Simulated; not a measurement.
CaF2 (space group Pmc2_1)

```xyz
6
Lattice="3.3910 0.0000 0.0000 0.0000 4.0454 0.0000 0.0000 0.0000 5.7752" Properties=species:S:1:pos:R:3 pbc="T T T"
Ca     0.0000     0.5832     4.0554
Ca     0.0000     3.4622     1.1678
F      1.6955     0.3697     5.6585
F      1.6955     3.6756     2.7709
F      0.0000     2.5607     4.9147
F      0.0000     1.4847     2.0271
```

The slice is a (001) plane (indices of the conventional cell) through the point (0.000, 0.633, 0.851) (fractional), spanned by u = [100] and v = [010] in vectors of this cell: u (3.39 Å) and v (4.05 Å, at 90° to u). It covers one period; positions are fractions (u, v).

Computed with LDA (plane waves to 420 eV, PAW, scalar-relativistic). k mesh 10×8×6. Inside the PAW spheres the values are not all-electron values, and peaks at nuclei hang on which shells count as valence. CaF2 was relaxed with its symmetry unable to fall. This structure of CaF2 comes from the Materials Project and wasn't matched to a measured cell, so whether it has been observed is unchecked; the measured ambient cells at hand have space group No. 225.

**Question.** Sketch the valence electron density on this plane as a map.

**Answer.** 
```
|@@@%#*+=-:..    ..:-=+*#%@@|
|@@%%#*+=-:.      .:-=+*#%%@|
|%%%#*+==-:.      .:-==+*#%%|
|###**+=-::.      .::-=+**##|
|***++=--:..      ..:--=++**|
|++++=--::..      ..::--=+++|
|====--::...      ...::--===|
|==---::..............::---=|
|----:::..............:::---|
|----:::...::::::::...:::---|
|=----:::::::----:::::::----|
|===---::::--------::::---==|
|====-------======-------===|
|+++==-----========-----==++|
|+++==----===++++===----==++|
|+++===---==++++++==---===++|
|+++==---===++++++===---==++|
|++===----==++++++==----===+|
|====-----==++++++==-----===|
|==--------==++++==--------=|
|-----:::---======---:::----|
|----:::::----==----:::::---|
|----:::::::------:::::::---|
|=----::::::::::::::::::----|
|====--::::.::::::.::::--===|
|++++=--::..........::--=+++|
|***++=--:..........:--=++**|
|###**+=-::..    ..::-=+**##|
|%%%#*+==-:..    ..:-==+*#%%|
|@@%%#*+=-:..    ..:-=+*#%%@|
|@@@%#*+=-:..    ..:-=+*#%@@|
|@@@%#*+=-:..    ..:-=+*#%@@|
```
Scale: ten equal steps from -1.66 (start of ' ') to 1.15 (end of '@'), in the order ' .:-=+*#%@'. Values: log₁₀ of the valence density in e/Å³. The map has 27 points along u (one character each, u = 0 at the left) and 32 along v (v = 0 in the bottom row). The scale is logarithmic, as a density can span decades between atoms and voids.
